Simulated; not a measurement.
CsGdS₂:
```cif
data_CsGdS2
_chemical_formula_sum 'Cs1 Gd1 S2'
_space_group_name_H-M_alt 'P 1'
_space_group_IT_number 1
_cell_length_a 8.41339
_cell_length_b 8.41339
_cell_length_c 8.41339
_cell_angle_alpha 28.446
_cell_angle_beta 28.446
_cell_angle_gamma 28.446
loop_
_space_group_symop_operation_xyz
  'x, y, z'
loop_
_atom_site_label
_atom_site_type_symbol
_atom_site_fract_x
_atom_site_fract_y
_atom_site_fract_z
_atom_site_occupancy
Cs1 Cs 0.00000 0.00000 0.00000 1
Gd1 Gd 0.50000 0.50000 0.50000 1
S1 S 0.22763 0.22763 0.22763 1
S2 S 0.77237 0.77237 0.77237 1
```
Starting moments (μB, in the order of the atoms Cs Gd S S): 0.0 7.1 0.0 0.0.

Relaxed with r²SCAN.

Tabulate the valence density and the electron localisation function along the shortest Gd–S contact (2.81 Å), plane-wave PAW r²SCAN.



| distance from Gd (Å) | density (e/Å³) | ELF |
|---|---|---|
| 0.28 | 11.29 | 0.53 |
| 0.42 | 8.60 | 0.78 |
| 0.56 | 5.62 | 0.85 |
| 0.70 | 3.18 | 0.83 |
| 0.84 | 1.64 | 0.75 |
| 0.98 | 0.83 | 0.56 |
| 1.12 | 0.46 | 0.28 |
| 1.26 | 0.31 | 0.16 |
| 1.40 | 0.29 | 0.25 |
| 1.54 | 0.34 | 0.54 |
| 1.68 | 0.45 | 0.77 |
| 1.82 | 0.63 | 0.85 |
| 1.96 | 0.87 | 0.87 |
| 2.10 | 1.09 | 0.84 |
| 2.24 | 1.17 | 0.74 |
| 2.39 | 0.98 | 0.45 |
| 2.53 | 0.56 | 0.11 |

The density is the valence pseudo-density with augmentation charge, so density and ELF within about 1 Å of a nucleus are not all-electron values.

Space group R-3m. The workflow started from an entry of the Crystallography Open Database (COD, 293 K), which files this formula under 2 space groups. Its standing as an ambient phase is unchecked. Symmetry was held in the r²SCAN relaxation; whether a distortion lowers the energy is not shown. Spin order of the final state: ferromagnetic, the only order run, not a proven ground state. The cell computed holds one magnetic atom, so no antiferromagnetic order was within reach. The 4f shell is in the valence, and the state reached may lie above the lowest one. Other orbital occupations within this spin state were not tried. No Hubbard U is applied. Scalar-relativistic: spin–orbit coupling is off unless named, which matters more the heavier the elements.

Potentials: the later of the program's two PAW sets.
